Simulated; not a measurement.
**Question.** Each is relaxed and computed with DFT-PBEsol with PAW potentials. Which is the only one with a gap?
A. MgS, rock salt
B. BAs, rock salt
C. ReC, rock salt
D. YC, rock salt

**Answer.** A, MgS, rock salt. MgS: gap 2.73 eV (indirect); BAs: metal; ReC: metal; YC: metal. Typed or built starts, not in the databases checked: BAs, rock salt; ReC, rock salt. Not the usual ambient phase: BAs, rock salt. Standing as an ambient phase not checked: YC, rock salt. Unstable at this level: BAs, rock salt; ReC, rock salt. All cells were relaxed under the symmetry of their starts (and spin orders); stability against distortions was not tested throughout. Rows with no word on spin ran without spin polarisation. Spin–orbit coupling is left out wherever it is not named.

Potentials: the earlier of the program's two PAW sets. The files were generated under PBE; for other functionals the program regenerates the frozen cores, and for LDA and PBEsol the local potential too.
